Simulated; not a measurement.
Input file for the unnamed code:

Unnamed-code input:
```yaml
crystal:
  lattice:
    - [4.8832082345, 0.0, 0.0]
    - [0.0, 4.8832082345, 0.0]
    - [0.0, 0.0, 4.8832082345]
  atoms:
    - { symbol: Si, position: [0.5, 0.5, 0.5] }
    - { symbol: Si, position: [0.0, 0.0, 0.0] }
    - { symbol: Mo, position: [0.0, 0.5, 0.25] }
    - { symbol: Mo, position: [0.0, 0.5, 0.75] }
    - { symbol: Mo, position: [0.25, 0.0, 0.5] }
    - { symbol: Mo, position: [0.75, 0.0, 0.5] }
    - { symbol: Mo, position: [0.5, 0.25, 0.0] }
    - { symbol: Mo, position: [0.5, 0.75, 0.0] }
kpoints:
  mp_grid: { grid: [9, 9, 9] }
hamiltonian:
  xc: r2scan
  pseudopotentials: { paw: { folder: ./paw }, kind: paw }
scf:
  occupations: { method: gaussian, width: 0.05 }
relax:
  f_tol: 0.01
  max_steps: 60
  cell: { stress_tol: 0.015 }
output: { eigenvalues: true }
```

Output (shortened):

```
Relaxation: its limit of steps is 60 (relax.max_steps)
Pseudopotentials: kind: paw
Pseudopotential: Si, paw, valence charge 4
Pseudopotential: Mo, paw, valence charge 14
Functional definition: r2SCAN
Crystal: 8 atoms, lattice volume = 116.444 Å³
Basis set: ecut = 500 eV, 2945 PW (Γ), exchange–correlation on 144×144×144 points (64 copies of the dense FFT grid, shifted against one another)
Bands: 56, of which v1, the nominal top of the filled ones, is band 46 counted from 1 (45 counted from 0)
Symmetry: 48 space group operations
Space group: Pm-3n (ITA 223), of the structure as read, at distance tolerance 4.9e-5 Å
k-points: 35 of 729
PAW frozen core: Si, regenerated for the run's functional
PAW frozen core: Mo, regenerated for the run's functional
Initial density: superposition of atomic densities (chi_scale 0.1, normalization cell, long waves kept (reshape's long-wave potential 0.00 eV rms))
Initial wavefunctions: pseudopotential atomic-orbital guess
Eigensolver: davidson
Functional: x = r2scan, c = r2scan; τ floored in thin density (d = 2e-4 eV/Å³)
all-band conjugate gradients solve this SCF's bands
SCF 1 converged in 7 iterations: F = -31086.539677 eV  dr2 = 4.13e-8
relax step   1: F+E_penalty+E_count = -31086.53967680 eV  Δ(F+E_penalty+E_count) = +0.000e0 eV  max|allowed force component| = 2.067e-17 eV/Å  Δτ_max = 0.0000 Å  P = +0.053 GPa  Ω = 116.444 Å³  (7 SCF iters, dr2 threshold 1.00e-7 eV, accepted)
density extrapolation: transplant  |δρ|_rms = 6.252e-2 e/Å³  SAD shift = 4.760e-4 e/Å³
Crystal: 8 atoms, lattice volume = 116.496 Å³
Initial density: handed on by an earlier stage of this run
Initial wavefunctions: those handed on with the density
SCF 2 converged in 4 iterations: F = -31086.539662 eV  dr2 = 9.97e-10
relax step   2: F+E_penalty+E_count = -31086.53966248 eV  Δ(F+E_penalty+E_count) = +1.431e-5 eV  max|allowed force component| = 5.226e-17 eV/Å  Δτ_max = 0.0000 Å  P = -0.066 GPa  Ω = 116.496 Å³  energy of the carried Pulay correction = -1.226e-5 eV  (4 SCF …
density extrapolation: transplant  |δρ|_rms = 6.251e-2 e/Å³  SAD shift = 2.639e-4 e/Å³
Crystal: 8 atoms, lattice volume = 116.467 Å³
SCF 3 converged in 6 iterations: F = -31086.539675 eV  dr2 = 2.51e-12
relax step   3: F+E_penalty+E_count = -31086.53967529 eV  Δ(F+E_penalty+E_count) = +1.506e-6 eV  max|allowed force component| = 3.751e-17 eV/Å  Δτ_max = 0.0000 Å  P = +0.000 GPa  Ω = 116.467 Å³  energy of the carried Pulay correction = -5.461e-6 eV  (6 SCF iters, accepted)
Crystal: 8 atoms, lattice volume = 116.467 Å³
Initial wavefunctions: pseudopotential atomic-orbital guess (no wavefunctions were taken with the density)
SCF 4 converged in 4 iterations: F = -31086.539681 eV  dr2 = 1.20e-13
relax step   4: F+E_penalty+E_count = -31086.53968141 eV  Δ(F+E_penalty+E_count) = -6.125e-6 eV  max|allowed force component| = 4.684e-17 eV/Å  Δτ_max = 0.0000 Å  P = +0.000 GPa  Ω = 116.467 Å³  stress off target by 2.36e-4 GPa  SCF on the basis re-selected …
SCF converged after 4 iterations
Stability not checked: this state was not tested for a lower state beside it, because too few of the mixer's solves of this state at the end of the SCF gave a …
Free energy (F): -31086.539681 eV
Harris-Foulkes:  -31086.539681 eV  (|F-HF|=1.82e-11)
Internal energy: -31086.535731 eV  (E = F + TS)
E sigma→0 (E₀):  -31086.537706 eV
Entropy (-TS):   -0.003950 eV (-0.494 meV/atom)
Fermi energy:    19.799628 eV
--- Per-component energies (eV) ---
  E_band       = -418.390408
  E_kinetic    = 2625.461235
  E_local      = -5399.129047  (includes V_loc(G=0)·N_el)
  E_nonlocal   = 934.207018
  E_hartree    = 1937.989306
  E_xc         = -1135.919982
  E_vxc        = -1583.445919  (∫ρ·V_xc dr)
  E_paw        = -20408.860843  (= ΣΔE_a)
  E_vpaw       = -974.229404  (= ΣTr[D̂ρ^β])
  E_aug_tail   = 0.000182  (compensation charges beyond the density's cutoff)
  E_vtau       = 102.766923  (kinetic-family band-sum trace: ∫τ·v_τ [+ j·A + Jᵃ·Aᵃ] dr)
  E_ewald      = -9638.803527
  E_core_change = -1.480072  (= ΣΔE_core)
  E_smearing   = -0.003950  (= −TS)
  E_closure    =  0.000000  (closes the sum)
  Σ components = -31086.539681   (vs F -31086.539681, Δ=0.00e0)
--- Forces (eV/Å), atoms counted from 1 ---
  atom   1  Si     0.00000000     0.00000000     0.00000000
  atom   2  Si     0.00000000     0.00000000     0.00000000
  atom   3  Mo     0.00000000     0.00000000     0.00000000
  atom   4  Mo     0.00000000     0.00000000     0.00000000
  atom   5  Mo     0.00000000     0.00000000     0.00000000
  atom   6  Mo     0.00000000     0.00000000     0.00000000
  atom   7  Mo     0.00000000     0.00000000     0.00000000
  atom   8  Mo     0.00000000     0.00000000     0.00000000
  max |Σ_I F_I| component: 4.22e-17 eV/Å
--- Stress (GPa, compression-positive) ---
        0.000236       0.000000       0.000000
        0.000000       0.000236       0.000000
        0.000000       0.000000       0.000236
  P = ⅓ Tr σ = 0.0002 GPa (0.002 kbar)
  The stress holds the Pulay correction. Without it, at fixed plane waves, as pw.x and ABINIT print it: P = -0.0370 GPa
  The stress includes an estimate of the error left by incomplete SCF convergence (largest component  0.0000 GPa …
--- Band table (eV; the first three rows and the last of 35) ---
  k-point 0: bands = ["-43.4975", "-43.3678", "-43.3678", "-43.0068", "-43.0068", "-43.0068", "-18.0628", "-18.0628", "-17.8414", "-17.0037", "-17.0037", "-17.0037", "-16.4663", "-16.4663", "-16.4663", "-16.4322", "-16.4322", "-16.4322", "-16.2968", …
  k-point 1: bands = ["-43.4912", "-43.3707", "-43.3597", "-43.0191", "-43.0068", "-43.0068", "-18.0603", "-18.0250", "-17.8185", "-17.0015", "-17.0015", "-16.9836", "-16.4977", "-16.4977", "-16.4613", "-16.4482", "-16.3971", "-16.3971", "-16.3030", …
  k-point 2: bands = ["-43.4746", "-43.3794", "-43.3349", "-43.0542", "-43.0068", "-43.0068", "-18.0528", "-17.9812", "-17.6837", "-16.9963", "-16.9963", "-16.9276", "-16.5307", "-16.5307", "-16.4945", "-16.4468", "-16.3549", "-16.3549", "-16.3177", …
  k-point 34: bands = ["-43.2568", "-43.2440", "-43.2440", "-43.1801", "-43.1801", "-43.1712", "-17.0845", "-17.0845", "-17.0707", "-16.8985", "-16.8959", "-16.7459", "-16.7459", "-16.7119", "-16.5156", "-16.4828", "-16.4828", "-16.4278", "-16.4278", …
  band table: 56 of 56 bands, residual norms ≤ 1.0e-3 eV
--- Relaxed structure (3 steps of the walk, 2 accepted, 1 SCFs on fresh bases) ---
  F+E_penalty+E_count = -31086.53968141 eV   max|allowed force component| = 4.684e-17 eV/Å   (the final SCF, on the basis selected at the relaxed cell)
to start a new deck from the relaxed geometry:
  cell:  # Å, volume = 116.4671 Å³
    - [4.883536785946444, 0.0, 0.0]
    - [0.0, 4.883536785946444, 0.0]
    - [0.0, 0.0, 4.883536785946444]
  atoms:
    - { symbol: Si, position: [0.49999999999999994, 0.49999999999999994, 0.49999999999999994] }
    - { symbol: Si, position: [0.0, 0.0, 0.0] }
    - { symbol: Mo, position: [0.0, 0.49999999999999994, 0.24999999999999997] }
    - { symbol: Mo, position: [0.0, 0.49999999999999994, 0.7499999999999999] }
    - { symbol: Mo, position: [0.24999999999999997, 0.0, 0.49999999999999994] }
    - { symbol: Mo, position: [0.7499999999999999, 0.0, 0.49999999999999994] }
    - { symbol: Mo, position: [0.49999999999999994, 0.24999999999999997, 0.0] }
    - { symbol: Mo, position: [0.49999999999999994, 0.7499999999999999, 0.0] }
```

Cost: around 2.6 core-minutes (rough) on shared cores.

The cell was relaxed with r²SCAN under the symmetry of its start. The run is not spin-polarised. Scalar-relativistic: spin–orbit coupling is off unless named, which matters more the heavier the elements.

Potentials: the earlier of the program's two PAW sets. The files were generated under PBE; for other functionals the program regenerates the frozen cores, and for LDA and PBEsol the local potential too.

The unnamed code is a plane-wave DFT program.
